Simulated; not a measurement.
**AcS (PtS-type structure)**

Method: PBE, scalar-relativistic; no spin polarisation; PAW, 600 eV, 8×8×6 k-mesh, Gaussian smearing of 0.05 eV. The datasets are the program's generated set soft_2.

```
Ac S
1.0
     4.53328    0.00000    0.00000
     0.00000    4.53328    0.00000
     0.00000    0.00000    7.53478
Ac S
2 2
Cartesian
  0.0000 2.2666 0.0000
  2.2666 0.0000 3.7674
  0.0000 0.0000 1.8837
  0.0000 0.0000 5.6511
```

The structure was built from a prototype; whether the compound forms in it isn't claimed.

The cell is relaxed to zero pressure at this level.

The cell has space group P4_2/mmc (read at 0.01 Å). In it the stress is 0.01, 0.01, 0.09, 0.00, 0.00, 0.00 GPa and the largest force component 0.000 eV/Å. Each change below starts from this cell, without further relaxation. Stress is in GPa, positive in compression, in the order xx, yy, zz, yz, xz, xy; energies are counted from the cell above and are free energies with the smearing's entropy, which match forces and stress in a metal.

Q: What happens when atom 3 (S) is moved by 0.02 Å along x?

A: The energy changes by 0.7 meV per cell, and the force on it along the shift is -0.072 eV/Å (−F/u = 3.59 eV/Å²). Stress: 0.02, 0.01, 0.09, 0.00, 0.15, 0.00.
```
atom  Fx (eV/Å)     Fy      Fz
 Ac1      0.009  0.000   0.000
 Ac2      0.055  0.000   0.002
  S3     -0.072  0.000  -0.002
  S4      0.008  0.000   0.000
```

Q: What happens when atom 1 (Ac) is moved by 0.12 Å along y?

A: The energy changes by 40.8 meV per cell, and the force on it along the shift is -0.686 eV/Å (−F/u = 5.72 eV/Å²). Stress: 0.04, 0.29, 0.39, 0.00, 0.00, 0.00.
```
atom  Fx (eV/Å)      Fy      Fz
 Ac1      0.000  -0.686   0.000
 Ac2      0.000   0.010   0.000
  S3      0.000   0.338   0.071
  S4      0.000   0.338  -0.071
```
In a harmonic crystal the energy would rise by −½F·u = ½ × 5.72 × 0.12² eV = 41.2 meV, which matches.

Q: A single strain component, atoms carried along, gave the stress -1.44, -0.18, -0.56, 0.00, 0.00, 0.00. Which component, and about how large?

A: An engineering strain of 2 % in xx; the energy changes by 14.1 meV per cell.

Q: What stress follows from an engineering strain of 3 % in zz, atoms carried along?

A: -0.95, -0.95, -2.13, 0.00, 0.00, 0.00 GPa; the energy changes by 30.2 meV per cell.
The change of the stress over the strain gives a clamped-atom stiffness of about 74 GPa for this component, a secant value that lies under the elastic constant in tension and over it in compression, by several per cent for each per cent of strain.
In a harmonic crystal the energy would rise by V(½Cε² − σ₀ε), with σ₀ the stress of the unstrained cell, = 29.5 meV, which matches.

No spin–orbit coupling, a notable omission for heavy elements.

Run times: 5 timed runs behind this (PBE single point; inputs of 4 atoms) took 19 to 88 s of wall time each (median 43 s), on 2 threads (processor not recorded). The program was a development build.
